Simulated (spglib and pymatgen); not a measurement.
Total pair distribution g(r) of the ideal crystal, all pairs weighted alike, broadened by a Gaussian of σ = 0.08 Å:

| r (Å) | g(r) |
|---|---|
| 2.8 | 0.00 |
| 2.9 | 0.07 |
| 3.0 | 1.41 |
| 3.1 | 5.95 |
| 3.2 | 5.27 |
| 3.3 | 0.98 |
| 3.4 | 0.10 |
| 3.5 | 1.04 |
| 3.6 | 3.60 |
| 3.7 | 2.61 |
| 3.8 | 0.40 |
| 3.9 | 0.01 |
| 4.0 | 0.00 |
| 4.1 | 0.00 |
| 4.2 | 0.00 |
| 4.3 | 0.00 |
| 4.4 | 0.00 |
| 4.5 | 0.00 |
| 4.6 | 0.00 |
| 4.7 | 0.00 |
| 4.8 | 0.00 |
| 4.9 | 0.08 |
| 5.0 | 1.38 |
| 5.1 | 5.23 |
| 5.2 | 4.16 |
| 5.3 | 0.69 |
| 5.4 | 0.02 |
| 5.5 | 0.00 |
| 5.6 | 0.00 |
| 5.7 | 0.00 |
| 5.8 | 0.12 |
| 5.9 | 1.73 |
| 6.0 | 5.38 |

**Question.** To which candidate does the pair distribution belong?
A) SnTe, Fm-3m (No. 225), a = b = c = 6.3716 Å, α = β = γ = 90.00°
B) Na2Te, Fm-3m (No. 225), a = b = c = 7.2660 Å, α = β = γ = 90.00°
C) TePb, Fm-3m (No. 225), a = b = c = 6.5418 Å, α = β = γ = 90.00°
D) NaH, Fm-3m (No. 225), a = b = c = 4.7728 Å, α = β = γ = 90.00°

**Answer.** B, Na2Te, Fm-3m (No. 225), a = b = c = 7.2660 Å, α = β = γ = 90.00°

Other candidates: NaH, DFT-relaxed, Materials Project mp-23870; TePb, DFT-relaxed, Materials Project mp-19717; SnTe, DFT-relaxed, Materials Project mp-1883.

Structure: Materials Project mp-2784, relaxed with DFT. Analysis: spglib and pymatgen, 0.01 Å.
